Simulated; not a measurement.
Input:

OsN$_{3}$:
```
CELL_PARAMETERS angstrom
      3.78858     0.00000     0.00000
      0.00000     3.78858     0.00000
      0.00000     0.00000     3.78858
ATOMIC_POSITIONS crystal
  Os 0.00000 0.00000 0.00000
  N  0.00000 0.50000 0.00000
  N  0.50000 0.00000 0.00000
  N  0.00000 0.00000 0.50000
```

This is the PBEsol-relaxed structure.

All from plane-wave PAW PBEsol, unless another level is named. Estimate the electronic character.

metallic (no gap).

And the formation energy from the elements (no fitted shifts)?

1.29 eV/atom.

Predict the density of states at the Fermi level.

0.65 states/eV per atom (mean over ±0.08 eV).

Space group Pm-3m (ReO3 type). The start of the workflow was typed in or built on a structure type; neither database checked (COD, Materials Project) lists it. Whether it is the stable phase at ambient conditions was not checked. The cell was relaxed with PBEsol under the symmetry of its start; its stability against distortions is not shown here. The workflow began spin-polarised and lost its moments. The cell computed holds one magnetic atom, so no antiferromagnetic order was within reach. Its formation energy is positive at this level, so the cell may be metastable or incomplete. The references are the lowest solids computed at this level, not always the standard phases (solids in place of the gases). Scalar-relativistic: spin–orbit coupling is off unless named, which matters more the heavier the elements.

Potentials: the earlier of the program's two PAW sets. The files were generated under PBE; for other functionals the program regenerates the frozen cores, and for LDA and PBEsol the local potential too.
